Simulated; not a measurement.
Mn:
```cif
data_Mn
_chemical_formula_sum 'Mn1'
_space_group_name_H-M_alt 'P 1'
_space_group_IT_number 1
_cell_length_a 2.42464
_cell_length_b 2.42464
_cell_length_c 2.42464
_cell_angle_alpha 60.000
_cell_angle_beta 60.000
_cell_angle_gamma 60.000
loop_
_space_group_symop_operation_xyz
  'x, y, z'
loop_
_atom_site_label
_atom_site_type_symbol
_atom_site_fract_x
_atom_site_fract_y
_atom_site_fract_z
_atom_site_occupancy
Mn1 Mn 0.00000 0.00000 0.00000 1
```

Relaxed with LDA.

### Question
Which orbitals make up the states near the Fermi level in DFT-LDA with PAW potentials?

### Answer
Within 0.5 eV of the Fermi level: Mn 3d 94 %. Projections are on Löwdin-orthogonalised atomic valence shells; empty p or d shells of many metals are not among them.

### Question
Tabulate the density of states.

### Answer
States/eV per cell of 1 atom, in 0.25 eV bins, energy from the Fermi level.

| E (eV) | total | Mn 3d | Mn 4s |
|---|---|---|---|
| -7.85 | 0.05 | 0.00 | 0.05 |
| -7.60 | 0.06 | 0.00 | 0.06 |
| -7.35 | 0.07 | 0.00 | 0.07 |
| -7.10 | 0.08 | 0.00 | 0.08 |
| -6.85 | 0.09 | 0.00 | 0.08 |
| -6.60 | 0.10 | 0.01 | 0.09 |
| -6.35 | 0.12 | 0.01 | 0.10 |
| -6.10 | 0.13 | 0.01 | 0.11 |
| -5.85 | 0.15 | 0.02 | 0.13 |
| -5.60 | 0.18 | 0.04 | 0.14 |
| -5.35 | 0.22 | 0.06 | 0.16 |
| -5.10 | 0.40 | 0.21 | 0.19 |
| -4.85 | 0.84 | 0.58 | 0.25 |
| -4.60 | 0.95 | 0.70 | 0.24 |
| -4.35 | 1.03 | 0.81 | 0.20 |
| -4.10 | 1.26 | 1.08 | 0.16 |
| -3.85 | 1.41 | 1.28 | 0.12 |
| -3.60 | 1.33 | 1.23 | 0.08 |
| -3.35 | 1.17 | 1.09 | 0.05 |
| -3.10 | 1.25 | 1.18 | 0.03 |
| -2.85 | 1.15 | 1.09 | 0.02 |
| -2.60 | 0.97 | 0.92 | 0.02 |
| -2.35 | 1.12 | 1.03 | 0.04 |
| -2.10 | 1.36 | 1.25 | 0.07 |
| -1.85 | 1.44 | 1.31 | 0.08 |
| -1.60 | 1.58 | 1.43 | 0.09 |
| -1.35 | 1.85 | 1.67 | 0.11 |
| -1.10 | 1.89 | 1.75 | 0.08 |
| -0.85 | 1.97 | 1.84 | 0.08 |
| -0.60 | 1.35 | 1.24 | 0.06 |
| -0.35 | 1.21 | 1.12 | 0.05 |
| -0.10 | 1.25 | 1.17 | 0.04 |
| 0.15 | 1.57 | 1.49 | 0.04 |
| 0.40 | 1.60 | 1.53 | 0.04 |
| 0.65 | 1.38 | 1.33 | 0.03 |
| 0.90 | 1.30 | 1.25 | 0.03 |
| 1.15 | 1.31 | 1.26 | 0.03 |
| 1.40 | 1.46 | 1.41 | 0.04 |
| 1.65 | 1.98 | 1.93 | 0.04 |
| 1.90 | 2.38 | 2.32 | 0.05 |
| 2.15 | 1.11 | 1.04 | 0.06 |
| 2.40 | 0.30 | 0.21 | 0.07 |
| 2.65 | 0.29 | 0.19 | 0.08 |
| 2.90 | 0.29 | 0.17 | 0.09 |
| 3.15 | 0.28 | 0.15 | 0.10 |
| 3.40 | 0.28 | 0.14 | 0.10 |
| 3.65 | 0.27 | 0.12 | 0.11 |
| 3.90 | 0.27 | 0.11 | 0.11 |
| 4.15 | 0.27 | 0.10 | 0.11 |
| 4.40 | 0.26 | 0.09 | 0.11 |
| 4.65 | 0.26 | 0.08 | 0.11 |

Space group Fm-3m (fcc (Cu type)). This is a known high-temperature phase of the composition, computed here at zero pressure and temperature. Symmetry was held in the LDA relaxation; whether a distortion lowers the energy is not shown. The workflow began spin-polarised and lost its moments.

Potentials: the later of the program's two PAW sets.
